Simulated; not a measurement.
Input:

GaFe3:
```
CELL_PARAMETERS angstrom
      3.59827     0.00000     0.00000
      0.00000     3.59827     0.00000
      0.00000     0.00000     3.59827
ATOMIC_POSITIONS crystal
  Fe 0.00000 0.50000 0.50000
  Fe 0.50000 0.00000 0.50000
  Fe 0.50000 0.50000 0.00000
  Ga 0.00000 0.00000 0.00000
```
The run is spin-polarised.

This is the PBEsol-relaxed structure.

Problem. All from plane-wave PAW PBEsol, unless another level is named. Predict the magnetic order.

Solution. ferromagnetic.

Space group Pm-3m (Cu3Au type). The workflow started from an entry of the Crystallography Open Database (COD). Whether it is the stable phase at ambient conditions was not checked. The cell was relaxed with PBEsol under the symmetry of its start; whether a distortion lowers the energy is not shown. The final state is ferromagnetic, chosen from 4 collinear starts compared on coarse meshes (ties went to the first, and starts can fall back to one state), not a proven ground state.

Potentials: the later of the program's two PAW sets.
